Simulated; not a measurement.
Zn2Pd: a bulk modulus from differences

The structure comes from a generated guess, relaxed at this level; another structure or a mixture of phases may lie lower.

Computed with DFT PBE, scalar-relativistic, plane waves, PAW. The final run on the 3-atom cell used 420 eV, a Γ-centred 12×12×16 mesh, 0.10 eV smearing and no spin polarisation.

```xyz
3
Lattice="4.2614 0.0000 0.0000 -2.1307 3.6905 0.0000 0.0000 0.0000 2.7612" Properties=species:S:1:pos:R:3 pbc="T T T"
Zn    0.0000    2.4603    0.0000
Zn    2.1307    1.2302    0.0000
Pd    0.0000    0.0000    1.3806
```

The cell was set to several volumes, with shape and atoms relaxed at each where symmetry leaves them free. Pressure is positive in compression, and energies count from the lowest row. No row has a gap on its mesh.

| row | V (Å³/atom) | P (GPa) | ΔE (meV/atom) |
| --- | --- | --- | --- |
| 1 | 12.738 | 21.52 | 102.1 |
| 2 | 13.172 | ? | ? |
| 3 | 13.606 | 8.77 | 22.2 |
| 4 | 14.041 | 3.97 | 5.2 |
| 5 | 14.475 | -0.02 | 0.0 |
| 6 | 14.909 | -3.33 | 4.7 |
| 7 | 15.343 | -6.06 | 17.6 |
| 8 | 15.922 | -8.97 | 45.0 |

Question: Find B = −V·ΔP/ΔV from rows 4 and 6 and from rows 1 and 3, and from the two its slope B′ and its value B0 at zero pressure.

Answer: Rows 4 and 6 give −(14.041 + 14.909)/2 × (-3.33 − (3.97))/(14.909 − 14.041) = 121.7 GPa at a mean pressure of 0.32 GPa. Rows 1 and 3 give −(12.738 + 13.606)/2 × (8.77 − (21.52))/(13.606 − 12.738) = 193.5 GPa at a mean pressure of 15.14 GPa. So B′ = (193.5 − 121.7)/(15.14 − (0.32)) = 4.84 and B0 = 121.7 − 4.84 × (0.32) = 120.2 GPa. A third-order Birch–Murnaghan fit to all the energies gives B0 = 120.9 GPa and B′ = 5.2.

Question: Estimate the pressure and energy of row 2.

Answer: From row 5, V0 = 14.475 × (1 + (-0.02)/120.2) = 14.473 Å³/atom. Murnaghan's form P = (B0/B′)·[(V0/V)^B′ − 1] gives (120.2/4.84) × [(14.473/13.172)^4.84 − 1] = 14.34 GPa; the computed pressure is 14.55 GPa, so the estimate is off by -0.21 GPa. The work of compression from row 3, with the mean of the two pressures, gives ΔE = 22.2 + (14.34 + 8.77)/2 × (13.606 − 13.172)/160.2 × 1000 = 53.5 meV/atom (1 eV/Å³ = 160.2 GPa); the computed value is 53.5 meV/atom.

All volumes keep the k mesh of the relaxed cell. A structure relaxed within its symmetry needn't be a true minimum.

Wall time of the runs with 3 atoms in the input, where recorded: PBE cell relaxation, 26 s; PBE fixed-volume relaxation (7 runs), 21 to 38 s each. They ran on one thread of Arm Neoverse V2. Launch command: `dft run input.yaml --threads 1 --pin off --max-ram 3072MiB --backend cpu --events-out ev --progress --plain --runs-dir out`. Each time covers all that its run computed. The hosts were shared, so the times are rough. The program was a development build.
